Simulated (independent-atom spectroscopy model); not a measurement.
Simulated without chemical shifts from Dirac-Slater cross sections, dipole angular factors and TPP-2M paths; analyser transmission is flat. The TPP-2M gap parameter is 3.4 eV. Listed are full shells bound by more than 14 eV, with kinetic energy above 150 eV and area above 1 % of the strongest (a doublet is listed only if both partners pass the cuts on binding and kinetic energy, and then whole if its stronger partner passes 1 %); Auger lines and the 2s levels of N, O and F are left out, and shallow levels are bands in real solids. Conditions: photon energy 1486.7 eV, 54.7° between source and analyser; density 5.61 g/cm³.

Question: Which composition gives this spectrum?

```
binding energy (eV)  relative intensity
               88.6                22.0
               91.4                11.4
              139.8                12.0
              532.0                25.7
             1021.8               100.0
             1044.9                49.9
             1196.2                23.2
```

In this model the signal per atom, relative to the largest, is 1.00 for the peak at 1021.8, 0.257 for the peak at 532.0.

A. ZnO
B. Zn₂O
C. ZnO₂
D. Zn₃O

Answer: A. Assignments: 88.6 Zn 3p3/2, 91.4 Zn 3p1/2, 139.8 Zn 3s, 532.0 O 1s, 1021.8 Zn 2p3/2, 1044.9 Zn 2p1/2, 1196.2 Zn 2s. Intensity over signal per atom gives Zn 100.0/1.00 ≈ 100, O 25.7/0.257 ≈ 100, in the ratio 1 : 1.
